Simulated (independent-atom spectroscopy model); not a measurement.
**X-ray reflectivity of Al / SiC**

Model calculation of the specular X-ray reflectivity by Parratt recursion with Névot-Croce roughness and Henke factors; no beam divergence or background; θ is the grazing angle of incidence, not 2θ. Photon energy 6930.3 eV; layers from the top.

| layer | density (g/cm³) | thickness (nm) | roughness of its top (nm) |
| --- | --- | --- | --- |
| Al | 2.55 | 2.45 | 0.13 |
| SiC | 3.21 | substrate | 0.82 |

```tsv
θ (°)	log₁₀ R
0.1	-0.01
0.15	-0.01
0.2	-0.02
0.25	-0.03
0.3	-0.11
0.35	-1.00
0.4	-1.43
0.45	-1.76
0.5	-2.04
0.55	-2.28
0.6	-2.50
0.65	-2.70
0.7	-2.88
0.75	-3.04
0.8	-3.20
0.85	-3.33
0.9	-3.46
0.95	-3.57
1	-3.66
1.05	-3.75
1.1	-3.82
1.15	-3.89
1.2	-3.95
1.25	-4.00
1.3	-4.05
1.35	-4.10
1.4	-4.14
1.45	-4.19
1.5	-4.23
1.55	-4.28
1.6	-4.33
1.65	-4.37
1.7	-4.42
1.75	-4.47
1.8	-4.51
1.85	-4.56
1.9	-4.61
1.95	-4.66
2	-4.70
2.05	-4.75
```

The reflectivity stays below one half from 0.35° on. Away from its ends the grid shows no minima deeper than 0.02 in log₁₀ R, and log₁₀ R is -4.8 at 2.05°.
